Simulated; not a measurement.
NiO: collinear spin orders tried at one geometry (relaxed with PBE), each a single point (k-mesh 13×13×13 for A and B, 11×11×8 for C) and not all checked for lower states; spin gives the starting moment in μB.

A:
```yaml
crystal:
  lattice:
    - [1.49163, 0.86119, 4.87164]
    - [-1.49163, 0.86119, 4.87164]
    - [0.00000, -1.72239, 4.87164]
  atoms:
    - { symbol: O, position: [0.75000, 0.75000, 0.75000], spin: 0.4 }
    - { symbol: Ni, position: [0.00000, 0.00000, 0.00000], spin: 1.5 }
    - { symbol: O, position: [0.25000, 0.25000, 0.25000], spin: -0.4 }
    - { symbol: Ni, position: [0.50000, 0.50000, 0.50000], spin: -1.5 }
```

B:
```yaml
crystal:
  lattice:
    - [0.00000, 2.10948, 2.10948]
    - [2.10948, 0.00000, 2.10948]
    - [2.10948, 2.10948, 0.00000]
  atoms:
    - { symbol: O, position: [0.50000, 0.50000, 0.50000], spin: 0.4 }
    - { symbol: Ni, position: [0.00000, 0.00000, 0.00000], spin: 1.5 }
```

C:
```yaml
crystal:
  lattice:
    - [2.98326, 0.00000, 0.00000]
    - [0.00000, 2.98326, 0.00000]
    - [0.00000, 0.00000, 4.21897]
  atoms:
    - { symbol: O, position: [0.00000, 0.00000, 0.50000], spin: 0.4 }
    - { symbol: Ni, position: [0.00000, 0.00000, 0.00000], spin: 1.5 }
    - { symbol: O, position: [0.50000, 0.50000, 0.00000], spin: -0.4 }
    - { symbol: Ni, position: [0.50000, 0.50000, 0.50000], spin: -1.5 }
```

### Question
Rank these by energy (lowest first), as plane-wave PAW PBE gives it.

### Answer
A (0 meV/atom), B (130 meV/atom), C (148 meV/atom)

Largest site moments (Löwdin): A 1.35, B 1.45, C 1.45 μB.

All three cells hold the atoms in ideal rock salt (space group Fm-3m). The cell relaxed later in the order of A is slightly distorted, to R-3m. The runs shown start from the moments given; the last run of the workflow is antiferromagnetic, chosen from 3 collinear starts compared at fixed geometry (ties went to the first, and starts can fall back to one state), not a proven ground state. Textbook magnetic order: antiferromagnetic. No Hubbard U is applied.

Potentials: the later of the program's two PAW sets.
